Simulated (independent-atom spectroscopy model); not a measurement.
# X-ray reflectivity of In₂O₃ / Al₂O₃

Model calculation of the specular X-ray reflectivity by Parratt recursion with Névot-Croce roughness and Henke factors; no beam divergence or background; θ is the grazing angle of incidence, not 2θ. Photon energy 8047.8 eV; layers from the top.

| layer | density (g/cm³) | thickness (nm) | roughness of its top (nm) |
| --- | --- | --- | --- |
| In₂O₃ | 6.29 | 9.73 | 0.48 |
| Al₂O₃ | 3.95 | substrate | 0.88 |

```tsv
θ (°)	log₁₀ R
0.1	-0.02
0.15	-0.04
0.2	-0.05
0.25	-0.08
0.3	-0.25
0.35	-0.50
0.4	-0.81
0.45	-1.19
0.5	-1.66
0.55	-2.11
0.6	-2.31
0.65	-2.31
0.7	-2.32
0.75	-2.40
0.8	-2.55
0.85	-2.76
0.9	-3.02
0.95	-3.25
1	-3.37
1.05	-3.39
1.1	-3.39
1.15	-3.43
1.2	-3.51
1.25	-3.64
1.3	-3.81
1.35	-3.97
1.4	-4.11
1.45	-4.18
1.5	-4.22
1.55	-4.25
1.6	-4.31
1.65	-4.40
1.7	-4.51
1.75	-4.63
1.8	-4.75
1.85	-4.84
1.9	-4.92
1.95	-4.98
2	-5.04
2.05	-5.12
```

The reflectivity stays below one half from 0.35° on. Away from its ends the grid shows no minima deeper than 0.02 in log₁₀ R, and log₁₀ R is -5.1 at 2.05°.
